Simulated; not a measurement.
CdF2 (fluorite, space group No. 225) at seven volumes, the unnamed program at the HSE06 level (PAW), scaled uniformly. One row is withheld.

| V (Å³/atom) | P (GPa) |
|---|---|
| 12.058 | 12.22 |
| 12.456 | ? |
| 12.853 | 3.39 |
| 13.251 | 0.00 |
| 13.649 | -2.85 |
| 14.046 | -5.25 |
| 14.444 | -7.26 |

**Question.** Fit the shown pressures and predict the withheld one.

**Answer.** P = (3/2)B₀(x^(7/2) − x^(5/2))[1 + (3/4)(B′ − 4)(x − 1)] with x = (V₀/V)^(2/3). Least squares on the six rows gives V₀ = 13.251 Å³/atom, B₀ = 103 GPa, B′ = 4.77. At V = 12.456, x = 1.0421 and P = 7.39 GPa. The run itself gave 7.42 GPa.

Space group Fm-3m (fluorite). The HSE06 relaxation kept the symmetry of its start.

Potentials: the later of the program's two PAW sets.
